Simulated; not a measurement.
BeS:
Space group P6₃mc (No. 186); a = b = 3.4392 Å, c = 5.6666 Å, α = β = 90.00°, γ = 120.00°

```tsv
atom	site	symmetry	x	y	z
Be	2b	3m.	0.6667	0.3333	0.4996
S	2b	3m.	0.6667	0.3333	0.1254
```

Relaxed at zero pressure with PBE (plane waves, PAW).

Task: The volume is lowered by 6 % and shape and atoms relax at that volume. What pressure results, and how do the axes share the change?

Result: 6.4 GPa; a -2.1 %, b -2.1 %, c -1.9 %; the energy rises by 17 meV/atom.

Task: The gap sampled on the k-mesh is 3.71 eV before. And after?

Result: 3.47 eV.

Task: Give the new structure.

Result: 
Space group P6₃mc (No. 186); a = 3.3673 Å, b = 3.3673 Å, c = 5.5564 Å, α = 90.00°, β = 90.00°, γ = 120.00°

```csv
atom,site,symmetry,x,y,z
Be,2b,3m.,0.6667,0.3333,0.4993
S,2b,3m.,0.6667,0.3333,0.1257
```

The phase is kept; no other phase was compared at this pressure.

Space group P6_3mc (wurtzite). The start of the workflow was typed in or built on a structure type; neither database checked (COD, Materials Project) lists it. COD files the formula under space group No. 216, so this cell is another polymorph or a model. Its standing as an ambient phase is unchecked. The cell was relaxed with PBE under the symmetry of its start; its stability against distortions is not shown here.

Potentials: the earlier of the program's two PAW sets.
